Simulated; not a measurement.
# La2Tl: settings compared

Run with:

```bash
dft run input.yaml --threads 1 --pin off --max-ram 2560MiB --backend cpu --events-out ev --progress --plain --runs-dir out
```

Input:

```yaml
crystal:
  lattice:
    - [-3.198187, 0.003826, 3.195505]
    - [3.148025, 0.026994, 3.145344]
    - [0.023167, 6.301013, 0.03082]
  atoms:
    - { symbol: La, position: [0.999825, 0.012422, 0.987206] }
    - { symbol: La, position: [0.529377, 0.53867, 0.524531] }
    - { symbol: Tl, position: [0.488549, 0.485239, 0.988023] }
kpoints:
  mp_grid: { grid: [4, 4, 3], shift: [0.0, 0.0, 0.5] }
magnetization:
  spin_polarized: false
scf:
  occupations: { method: fermi_dirac }
hamiltonian:
  pseudopotentials: { kind: paw }
  xc: r2scan
basis:
  ecutwfc: 500
output:
  forces: true
  stress: true
  eigenvalues: true
  write_density: true
  write_potential: true
  elf: true
  volumetric_format: npy
```

Origin of the cell: a cell with a point defect, so it need not be a known compound.

The smearing width isn't typed, so it takes its default of 0.1 eV.

Output of this run (shortened):

```
Pseudopotentials: kind: paw
Pseudopotential: La, paw, valence charge 11, recommended cutoff 500 eV (meta_gga), La.paw
Pseudopotential: Tl, paw, valence charge 13, recommended cutoff 500 eV (meta_gga), Tl.paw
Functional definition: r2SCAN
  exchange = r2scan_x(k0 = k0, k1 = k1, a1 = a1)
  correlation = r2scan_c
Crystal: 3 atoms, lattice volume = 126.765 Å³
Basis set: ecut = 500 eV, 3239 PW (Γ), exchange–correlation on 144×144×192 points (64 copies of the dense FFT grid, shifted against one another)
Bands: 22, of which v1, the nominal top of the filled ones, is band 18 counted from 1 (17 counted from 0)
Symmetry: 1 space group operations
Space group: P1 (ITA 1), of the structure as read, at distance tolerance 5.0e-5 Å
[… 7 lines left out …]
Initial density: superposition of atomic densities (neutral atoms: chi_scale 0, normalization atom), corrected by the library's trained network
Functional: x = r2scan, c = r2scan; τ floored in thin density (d = 2e-4 eV/Å³)
SCF iter   1: F=—  HF=-23987.920184 eV  Δρ=1.04e-2  dr2=4.55e-1  dr2_τ=2.55e-2
SCF iter   2: F=—  HF=-23987.933651 eV  Δρ=4.90e-3  dr2=8.99e-2  dr2_τ=2.58e-3
SCF iter   3: F=—  HF=-23987.928842 eV  Δρ=1.66e-3  dr2=9.31e-3  dr2_τ=1.79e-4  defer=1
SCF iter   4: F=—  HF=-23987.929953 eV  Δρ=5.77e-4  dr2=1.08e-3  dr2_τ=3.48e-5
SCF iter   5: F=—  HF=-23987.930394 eV  Δρ=2.42e-4  dr2=1.91e-4  dr2_τ=1.52e-6
SCF iter   6: F=—  HF=-23987.930472 eV  Δρ=7.02e-5  dr2=9.37e-6  dr2_τ=6.69e-7
SCF iter   7: F=—  HF=-23987.930476 eV  Δρ=2.83e-5  dr2=2.08e-6  dr2_τ=1.38e-7
SCF iter   8: F=—  HF=-23987.930477 eV  Δρ=1.05e-5  dr2=3.85e-7  dr2_τ=2.55e-9
SCF iter   9: F=-23987.930477 eV  HF=-23987.930477 eV  Δρ=3.58e-6  dr2=5.10e-8  dr2_τ=7.33e-10
SCF 1 converged in 9 iterations: F = -23987.930477 eV  dr2 = 5.10e-8
SCF converged after 9 iterations
Free energy (F): -23987.930477 eV
Harris-Foulkes:  -23987.930477 eV  (|F-HF|=8.45e-9)
Internal energy: -23987.805577 eV  (E = F + TS)
E sigma→0 (E₀):  -23987.868027 eV
Entropy (-TS):   -0.124900 eV (-41.633 meV/atom)
Fermi energy:    8.370239 eV
--- Per-component energies (eV) ---
  E_band       = -195.358492
  E_kinetic    = 715.850614
  E_local      = -2230.059816  (includes V_loc(G=0)·N_el)
  E_nonlocal   = 503.105756
  E_hartree    = 833.792342
  E_xc         = -480.222509
  E_vxc        = -474.355910  (∫ρ·V_xc dr)
  E_paw        = -21067.204231  (= ΣΔE_a)
  E_vpaw       = -406.111593  (= ΣTr[D̂ρ^β])
  E_aug_tail   = 0.000018  (compensation charges beyond the density's cutoff)
  E_vtau       = 28.634147  (kinetic-family band-sum trace: ∫τ·v_τ [+ j·A + Jᵃ·Aᵃ] dr)
  E_ewald      = -2264.244537
  E_core_change = 1.176786  (= ΣΔE_core)
  E_smearing   = -0.124900  (= −TS)
  Σ components = -23987.930477   (vs F -23987.930477, Δ=0.00e0)
--- Forces (eV/Å), atoms counted from 1 ---
  atom   1  La    -0.243510     0.107266    -0.469721
  atom   2  La     0.052928    -1.274174     0.172721
  atom   3  Tl     0.190590     1.166850     0.296984
  max |Σ_I F_I| component: 5.78e-5 eV/Å
--- Stress (GPa, compression-positive) ---
        0.777633      -0.111790      -0.153316
       -0.111790       1.639541      -0.542464
       -0.153316      -0.542464       1.489910
  P = ⅓ Tr σ = 1.3024 GPa (13.024 kbar)
```

The same input was run again with these changes:

1. `scf.occupations.method` fermi_dirac → methfessel_paxton; `scf.occupations.width` default → 0.2
2. `hamiltonian.dispersion` default → d3bjatm; `scf.mixing.preconditioner` default → none
3. `basis.ecutwfc` 500 → "14.7 Ry"
4. `magnetization` { spin_polarized: false } → default; `crystal.atoms[0].spin` default → 2.0; `scf.max_iter` default → 50; typed moments: La1 2

```json
{"run": "base", "end": "converged", "SCF iterations": "9", "P (GPa)": "1.30", "max force component (eV/Å)": "1.274", "gap on mesh (eV)": "none", "moment (μB)": "–", "ΔE(σ→0) (meV/atom)": "0"}
{"run": "1", "end": "converged", "SCF iterations": "9", "P (GPa)": "1.22", "max force component (eV/Å)": "1.282", "gap on mesh (eV)": "–", "moment (μB)": "–", "ΔE(σ→0) (meV/atom)": "-1.69"}
{"run": "2", "end": "converged", "SCF iterations": "10", "P (GPa)": "0.83", "max force component (eV/Å)": "1.275", "gap on mesh (eV)": "none", "moment (μB)": "–", "ΔE(σ→0) (meV/atom)": "–"}
{"run": "3", "end": "converged", "SCF iterations": "9", "P (GPa)": "1.43", "max force component (eV/Å)": "1.400", "gap on mesh (eV)": "none", "moment (μB)": "–", "ΔE(σ→0) (meV/atom)": "2489.33"}
{"run": "4", "end": "input refused", "SCF iterations": "0", "P (GPa)": "–", "max force component (eV/Å)": "–", "gap on mesh (eV)": "–", "moment (μB)": "–", "ΔE(σ→0) (meV/atom)": "–"}
```

Energies are compared only where functional, datasets, charge and starting cell are the same.

Not properties of the system: run 3 (too coarse or loose: `basis.ecutwfc` = "14.7 Ry").

Caveats of the base run: no moments, though an odd count or open d shells may carry them; no spin-orbit coupling, though heavy elements are present; the k mesh is coarse if the cell is a metal.

Run 1: wide smearing.
Run 3: the cutoff lies below the datasets' advice.

The base run ran for 63 s on 1 thread of Arm Neoverse N1, with other jobs on the host, peak memory 0.6 GiB, from the program's own first density.
